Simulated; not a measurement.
The cell is the one relaxed in the Materials Project (mp-1217363), not relaxed further here; entries there can be hypothetical.

TcRu: DFT, LDA, all-electron PAW with datasets made for the crystal, scalar-relativistic.

Command: `dft run input.yaml --threads 1 --pin off --max-ram 2048MiB --backend cpu --events-out ev --progress --plain --runs-dir out` The run took about 81 s on 1 thread of a shared machine.

```yaml
crystal:
  lattice:
    - [2.7248625256, 0.0, 0.0]
    - [-1.3624312628, 2.359800169, 0.0]
    - [0.0, 0.0, 4.31289415]
  atoms:
    - { symbol: Tc, position: [0.0, 0.0, 0.0] }
    - { symbol: Ru, position: [0.3333333333, 0.6666666667, 0.5] }
kpoints:
  mp_grid: { grid: [14, 14, 8] }
  band_path:
    path:
      - [0.0, 0.0, 0.0]
      - [0.5, 0.0, 0.0]
      - [0.3333333333, 0.3333333333, 0.0]
      - [0.0, 0.0, 0.0]
      - [0.0, 0.0, 0.5]
      - [0.5, 0.0, 0.5]
      - [0.3333333333, 0.3333333333, 0.5]
      - [0.0, 0.0, 0.5]
      - [0.5, 0.0, 0.5]
    npoints: 8
scf:
  occupations: { method: fermi_dirac, width: 0.03 }
hamiltonian:
  xc: lda
  pseudopotentials: { kind: all_electron, datasets: crystal }
output:
  forces: true
  stress: true
  eigenvalues: true
  efg: { contact_densities: true }
```

Output:

```
hamiltonian.pseudopotentials.datasets: crystal makes datasets for this crystal and solves the spheres of its atoms anew in each pass: cutoff 300.0 eV, the density's 1200.0 eV; for an error of 0.50 meV an atom under PBE, 1.0 meV for the cell; an energy difference from a run of another recipe may be off by several times the error for the cell, under r2SCAN by more, where some 0.1 meV an atom stays at smaller errors; Tc in spheres of 1.344 Å, 15 of its electrons in bands; Ru in spheres of 1.318 Å, 16 of its electrons in bands
band count auto-derived: 21 (N_el = 31.0; filled up to band 16; 20 by the electrons, moments and atoms)
Tc, Ru: output.efg is read without spin–orbit coupling, which moves field gradients at and beside such atoms by some per cent and up to a factor of two; PAW files take it under magnetization.noncollinear and magnetization.spin_orbit
Engine: dft
Pseudopotentials: kind: all_electron
Pseudopotential: Tc, paw, valence charge 15, recommended cutoff 300 eV (normal), Koelling and Harmon's equation, gaussian nucleus
Pseudopotential: Ru, paw, valence charge 16, recommended cutoff 300 eV (normal), Koelling and Harmon's equation, gaussian nucleus
Functional definition: SPW92
  exchange = slater_x
  correlation = pw_c
Crystal: 2 atoms, lattice volume = 27.732 Å³
Basis set: ecut = 300 eV, 313 PW (Γ)
Bands: 21, of which v1, the nominal top of the filled ones, is band 16 counted from 1 (15 counted from 0)
Symmetry: 12 space group operations
Space group: P-6m2 (ITA 187), of the structure as read, at distance tolerance 3.0e-5 Å
k-points: 120 of 1568 (time reversal used)
Non-local potential: Tc, projectors of the file, l = 0: 2, l = 1: 2, l = 2: 2
Non-local potential: Ru, projectors of the file, l = 0: 2, l = 1: 2, l = 2: 2
PAW form: soft (Blöchl's): semilocal exchange-correlation on the pseudo side does not see the compensation charge
PAW one-centre angular grid: Tc, 590 points (default); XC on its mesh's 1875 points in the sphere
PAW one-centre angular grid: Ru, 590 points (default); XC on its mesh's 1865 points in the sphere
Initial density: superposition of atomic densities (neutral atoms: chi_scale 0, normalization atom)
Initial wavefunctions: pseudopotential atomic-orbital guess
Functional: x = slater, c = lda
iter 1 solved again at ethr=1.78e-2 eV; its pass at ethr=1.00e-1 eV (dr2=5.50e0 eV) is discarded
SCF iter   1: F=—  HF=-239686.620727 eV  |F-HF|=—  |Δ(HF+E_count)|=         —  Δρ=1.45e-1  dr2=5.75e0  ethr=1.78e-2  ⟨swp⟩=2.3  Hψ=12554  notcnv=0
preconditioner: auto → none  [metal: Δε(μ)=0.014 eV  Ē_g=7.898 eV  σ=0.030 eV  W_gap=0.11  n_scr=8 (ndim 8)  ℏωp=27.3 eV  f_vac=0.000  D(μ)=2.49/eV (n_scr^D=34)  sad-step TF]
SCF iter   2: F=—  HF=-239685.366408 eV  |F-HF|=—  |Δ(HF+E_count)|=    1.25e0  Δρ=7.66e-2  dr2=1.67e0  ethr=1.78e-2  ⟨swp⟩=2.0  Hψ=5040  notcnv=0
SCF iter   3: F=—  HF=-239686.339219 eV  |F-HF|=—  |Δ(HF+E_count)|=   9.73e-1  Δρ=1.89e-1  dr2=2.24e1  ethr=5.40e-3  ⟨swp⟩=3.6  Hψ=6917  notcnv=0  defer=11  recentre
SCF iter   4: F=—  HF=-239684.735166 eV  |F-HF|=—  |Δ(HF+E_count)|=    1.60e0  Δρ=3.66e-2  dr2=7.14e-1  ethr=5.40e-3  ⟨swp⟩=3.5  Hψ=6254  notcnv=0  defer=8
iter 5 solved again at ethr=4.94e-5 eV; its pass at ethr=2.30e-3 eV (dr2=1.53e-2 eV) is discarded
SCF iter   5: F=—  HF=-239684.803658 eV  |F-HF|=—  |Δ(HF+E_count)|=   6.85e-2  Δρ=5.92e-3  dr2=1.50e-2  ethr=4.94e-5  ⟨swp⟩=2.4  Hψ=10954  notcnv=0  defer=17
SCF iter   6: F=—  HF=-239684.811513 eV  |F-HF|=—  |Δ(HF+E_count)|=   7.85e-3  Δρ=4.73e-3  dr2=7.37e-3  ethr=4.85e-5  ⟨swp⟩=3.0  Hψ=6021  notcnv=0  defer=1
SCF iter   7: F=—  HF=-239684.811264 eV  |F-HF|=—  |Δ(HF+E_count)|=   2.49e-4  Δρ=8.14e-4  dr2=2.97e-4  ethr=2.38e-5  ⟨swp⟩=3.0  Hψ=5335  notcnv=0
SCF iter   8: F=—  HF=-239684.811257 eV  |F-HF|=—  |Δ(HF+E_count)|=   6.34e-6  Δρ=4.79e-4  dr2=1.16e-4  ethr=9.57e-7  ⟨swp⟩=2.1  Hψ=5469  notcnv=0  defer=2
SCF iter   9: F=—  HF=-239684.811254 eV  |F-HF|=—  |Δ(HF+E_count)|=   2.81e-6  Δρ=4.82e-5  dr2=7.96e-7  ethr=3.74e-7  ⟨swp⟩=2.0  Hψ=4422  notcnv=0  defer=2
SCF iter  10: F=-239684.811254 eV  HF=-239684.811254 eV  |F-HF|=1.05e-8  |Δ(HF+E_count)|=   2.15e-8  Δρ=7.77e-6  dr2=1.62e-8  ethr=2.57e-9  ⟨swp⟩=3.0  Hψ=4942  notcnv=0
SCF 1 converged in 10 iterations: F = -239684.811267 eV  dr2 = 1.62e-8
  Residual-converged pass: ⟨swp⟩=3.0  Hψ=5743  notcnv=0  max |occ|·‖R‖ = 5.1e-6 eV (tolerance 5.3e-6 eV)  dr2=1.68e-8  dr2_onsite=4.84e-9  max |Δocc| = 5.7e-10
  greatest PAW one-centre occupation: 1.001 electrons in one spin orbital (limit 2), on the Ru atom at site 1 (counted from 0), in its partial waves of l = 0
NSCF: frozen V_eff on 65 k-points
SCF converged after 10 iterations
Free energy (F): -239684.811267 eV
Harris-Foulkes:  -239684.811267 eV  (|F-HF|=1.05e-8)
Internal energy: -239684.804283 eV  (E = F + TS)
E sigma→0 (E₀):  -239684.807775 eV
Entropy (-TS):   -0.006984 eV (-3.492 meV/atom)
Past the cutoff: the bands carry plane waves up to 1.75 times it, of which those up to 1.5 times it add -0.000466 eV an atom, each by itself; the spheres take 0.000250 eV an atom off the energy for waves past 1.75 times it
By the cutoff:   a pressure is off by up to 0.007 GPa (1.2 times the spheres' own share and the shells' term, over an atom's volume, and 0.004 GPa: a bound that held against runs at twice the plane waves)
Past the cutoffs: a stress includes 0.0020 GPa for waves and charges beyond them, in addition to the slope of what the spheres take
In the spheres:  the bands' charges fall short by 2.0e-6 e at most (sound up to 1e-3)
Fermi energy:    25.064335 eV
--- Per-component energies (eV) ---
  The terms above E_closure are by the made datasets' own strengths, without shells solved beside the bands.
--- Forces (eV/Å), atoms counted from 1 ---
  atom   1  Tc    -0.00000000     0.00000000     0.00000000
  atom   2  Ru     0.00000000    -0.00000000     0.00000000
  max |Σ_I F_I| component: 2.78e-17 eV/Å
--- Stress (GPa, compression-positive) ---
      -11.159282      -0.000000      -0.000000
        0.000000     -11.159282       0.000000
       -0.000000       0.000000     -11.347821
  P = ⅓ Tr σ = -11.2221 GPa (-112.221 kbar)
--- PAW observables at the nuclei: V_zz in 10²¹ V/m², potentials from the cell's mean, atoms counted from 1 ---
  atom   1  Tc V_zz =    -1.390941   η = 0.0000   by run symmetry: allowed
            electrostatic potential = -6579.639841 V   contact ρ = 652538.398745 e/Å³
  atom   2  Ru V_zz =    -2.308361   η = 0.0000   by run symmetry: allowed
            electrostatic potential = -6801.432991 V   contact ρ = 716509.866903 e/Å³
--- Band table (eV; the first three rows and the last of 120) ---
  k-point 0: bands = ["-47.5431", "-41.6696", "-17.7245", "-17.2053", "-17.2053", "-13.7136", "-13.2236", "-13.2236", "17.3725", "19.2018", "22.8581", "22.8581", "23.1665", "23.8232", "23.8232", "24.1798", "24.1798", "26.6637", "27.0691"]
  k-point 1: bands = ["-47.5429", "-41.6702", "-17.7113", "-17.2050", "-17.2050", "-13.7319", "-13.2240", "-13.2240", "17.5491", "19.2599", "22.7746", "22.7746", "23.0729", "23.6514", "23.6514", "24.4720", "24.4720", "26.1156", "27.0836"]
  k-point 2: bands = ["-47.5424", "-41.6715", "-17.6792", "-17.2044", "-17.2044", "-13.7768", "-13.2250", "-13.2250", "18.0443", "19.4028", "22.6478", "22.6478", "22.8394", "23.3648", "23.3648", "24.8911", "25.0307", "25.0307", "27.0582"]
  k-point 119: bands = ["-47.4311", "-41.5035", "-17.7654", "-17.6491", "-17.5546", "-13.9658", "-13.8200", "-13.6265", "20.6217", "20.6271", "21.4143", "21.4767", "22.6162", "23.0220", "24.4381", "24.5931", "26.7994", "27.3172", "33.1706"]
```

Spin polarisation is left out, and whether a magnetic state lies lower isn't shown here.
